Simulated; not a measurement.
With the unnamed program at the PBEsol level (PAW), TiSiB in the orthorhombic phase (Cmcm; Si on 4c, B on 4c, Ti on 4c) relaxes to a = 3.275 Å, b = 13.152 Å, c = 3.051 Å. Its formation energy from the elements is -0.76 eV/atom, with no fitted shifts.

Electronic character: metallic (no gap).

The bulk modulus is 193 GPa. The highest mode at Γ lies at 874 cm⁻¹.

The start of the workflow was typed in or built on a structure type; neither database checked (COD, Materials Project) lists it. Whether it is the stable phase at ambient conditions was not checked. The cell was relaxed with PBEsol under the symmetry of its start; its stability against distortions is not shown here. No spin polarisation was allowed. As this level gives no gap, phonon frequencies hold no LO–TO term and depend on the k-mesh and smearing (Fermi–Dirac, 0.1 eV here). The references are the lowest solids computed at this level, not always the standard phases.

Potentials: the earlier of the program's two PAW sets. The files were generated under PBE; for other functionals the program regenerates the frozen cores, and for LDA and PBEsol the local potential too.
